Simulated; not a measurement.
NaNbO3 (cubic perovskite)

```xyz
5
Lattice="3.9443 0.0000 0.0000 0.0000 3.9443 0.0000 0.0000 0.0000 3.9443" Properties=species:S:1:pos:R:3 pbc="T T T"
Na     0.0000     0.0000     0.0000
Nb     1.9721     1.9721     1.9721
O      0.0000     1.9721     1.9721
O      1.9721     1.9721     0.0000
O      1.9721     0.0000     1.9721
```

The slice is a {110} plane (indices of the conventional cell) through the point (0.500, 0.500, 0.000) (fractional), spanned by u = [100] and v = [011] in vectors of this cell: u (3.94 Å) and v (5.58 Å, at 90° to u). It covers one period; positions are fractions (u, v).

These are PBEsol (plane waves to 420 eV, PAW, scalar-relativistic) values and carry that method's errors. k mesh 8×8×8. Near the nuclei the fields are pseudised (PAW); where an atom keeps semicore shells as valence, they peak there. NaNbO3 is run without spin polarisation. NaNbO3 was relaxed with its symmetry unable to fall. This is a high-temperature form of NaNbO3.

Task: Sketch the electrostatic potential energy of an electron, from the cell's mean on this plane as a map.

Result: 
| v \ u | 0.00 | 0.12 | 0.24 | 0.35 | 0.47 | 0.59 | 0.71 | 0.82 | 0.94 |
|---|---|---|---|---|---|---|---|---|---|
| 0.88 | x | 5.6 | 8.3 | 8.6 | 8.5 | 8.5 | 8.6 | 7.1 | x |
| 0.75 | 4.8 | 5.6 | 7.0 | 7.6 | 7.7 | 7.7 | 7.4 | 6.3 | 5.0 |
| 0.62 | x | 5.6 | 8.3 | 8.6 | 8.5 | 8.5 | 8.6 | 7.1 | x |
| 0.50 | x | x | 8.0 | 9.6 | 9.2 | 9.4 | 9.5 | x | x |
| 0.38 | x | 5.6 | 8.3 | 8.6 | 8.5 | 8.5 | 8.6 | 7.1 | x |
| 0.25 | 4.8 | 5.6 | 7.0 | 7.6 | 7.7 | 7.7 | 7.4 | 6.3 | 5.0 |
| 0.12 | x | 5.6 | 8.3 | 8.6 | 8.5 | 8.5 | 8.6 | 7.1 | x |
| 0.00 | x | x | 8.0 | 9.6 | 9.2 | 9.4 | 9.5 | x | x |

Values: electrostatic potential energy of an electron, from the cell's mean, in eV. Points within 0.8 Å of a nucleus are blanked (x), as the pseudised field means little there. The zero, the cell's mean, hangs on the PAW cores.
